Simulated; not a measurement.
A Cd4Ga5Sb3Pb3Au cell: elements on a fcc lattice, relaxed.

```xyz
16
Lattice="-4.2610 4.5742 -5.0703 4.7149 4.7715 4.8139 4.0644 -4.3177 -4.6172" Properties=species:S:1:pos:R:3 pbc="T T T"
Ga    6.1245    2.6650   -0.2651
Ga    4.0609    4.4303    0.2567
Ga    2.4970    2.8442   -4.9727
Ga    4.4330    2.5272   -2.7695
Ga    2.5113    5.1381    2.3310
Cd    0.2889    4.7436   -4.3784
Cd    2.3821    4.6088   -2.3244
Cd    2.6763    1.8575   -0.6188
Cd    0.2227    7.0371   -2.5810
Sb    1.9611    0.5351   -3.4704
Sb   -0.2103    2.5834   -2.2278
Sb    0.5849    3.9370    0.3223
Au    4.9201   -1.2588   -1.6924
Pb   -1.8938    2.3244   -5.2692
Pb   -0.2029    0.2933   -9.6195
Pb    1.4350    0.4290   -6.7719
```

All numbers below come from DFT r2SCAN, scalar-relativistic, plane waves, PAW.

Plane waves to 500 eV, a k mesh through Γ of 3×3×4 on the computed 16-atom cell and Gaussian smearing (0.10 eV); no spin polarisation.

Problem. Describe its local order.

Solution. Counting as bonded all pairs within 1.3 times the summed covalent radii:

```csv
atom → neighbour,mean count,mean length (Å),spread (Å)
Au → Cd,1.00,2.80,0.00
Au → Ga,2.00,2.67,0.06
Au → Pb,2.00,3.05,0.07
Au → Sb,1.00,2.76,0.00
Cd → Au,0.25,2.80,0.00
Cd → Cd,3.00,3.14,0.28
Cd → Ga,2.75,3.06,0.14
Cd → Pb,2.00,3.40,0.17
Cd → Sb,1.50,3.23,0.10
Ga → Au,0.40,2.67,0.06
Ga → Cd,2.20,3.06,0.14
Ga → Ga,2.40,2.83,0.12
Ga → Pb,2.20,3.23,0.16
Ga → Sb,1.60,3.06,0.15
Pb → Au,0.67,3.05,0.07
Pb → Cd,2.67,3.40,0.17
Pb → Ga,3.67,3.23,0.16
Pb → Pb,1.33,3.30,0.01
Pb → Sb,1.33,3.38,0.09
Sb → Au,0.33,2.76,0.00
Sb → Cd,2.00,3.23,0.10
Sb → Ga,2.67,3.06,0.15
Sb → Pb,1.33,3.38,0.09
Sb → Sb,2.00,3.06,0.12
```

Angles between all pairs of such bonds at an atom (mean ± spread): 101 ± 27° at Au, 98 ± 33° at Cd, 99 ± 32° at Ga, 97 ± 33° at Pb, 99 ± 34° at Sb.

Problem. Does it have a gap?

Solution. It has no gap on the mesh. Levels at Γ next to the Fermi level (eV from it): -1.65, -1.22, -0.93, -0.57, -0.35, -0.11, 0.05, 0.24, 0.44, 0.55, 1.13, 1.34.

The final mesh leaves forces up to 0.37 eV/Å and stresses up to 0.7 GPa: the relaxation ran on a coarser mesh, so the cell's shape, its bonds and its energy belong partly to that mesh.

The relaxation stopped before its thresholds.

The k mesh is coarse. Spin-orbit coupling is left out, which matters for the bands of heavy elements.

Cost: 2 runs of about 79 core-minutes in all (earlier runs that led there not counted), on AMD EPYC (Zen 3) (shared hosts).